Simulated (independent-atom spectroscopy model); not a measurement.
X-ray reflectivity of Sn / SiO₂

Model calculation of the specular X-ray reflectivity by Parratt recursion with Névot-Croce roughness and Henke factors; no beam divergence or background; θ is the grazing angle of incidence, not 2θ. Photon energy 17479.3 eV; layers from the top.

```
layer  density (g/cm³)  thickness (nm)  roughness of its top (nm)
   Sn             7.19            2.28                       0.76
 SiO₂              2.2       substrate                       0.32
```

```csv
θ (°),log₁₀ R
0.1,-0.17
0.15,-1.07
0.2,-1.45
0.25,-1.75
0.3,-2.01
0.35,-2.26
0.4,-2.51
0.45,-2.76
0.5,-3.02
0.55,-3.30
0.6,-3.59
0.65,-3.90
0.7,-4.22
0.75,-4.54
0.8,-4.82
0.85,-5.03
0.9,-5.14
0.95,-5.21
1,-5.27
1.05,-5.34
1.1,-5.42
1.15,-5.52
1.2,-5.63
1.25,-5.75
1.3,-5.88
1.35,-6.01
1.4,-6.14
1.45,-6.27
1.5,-6.39
1.55,-6.52
1.6,-6.64
1.65,-6.77
1.7,-6.89
1.75,-7.01
1.8,-7.14
1.85,-7.26
1.9,-7.39
1.95,-7.52
2,-7.64
2.05,-7.77
2.1,-7.90
2.15,-8.03
2.2,-8.17
2.25,-8.30
2.3,-8.43
2.35,-8.57
2.4,-8.71
2.45,-8.85
2.5,-8.99
```

The reflectivity stays below one half from 0.15° on. Away from its ends the grid shows no minima deeper than 0.02 in log₁₀ R, and log₁₀ R is -9.0 at 2.5°.
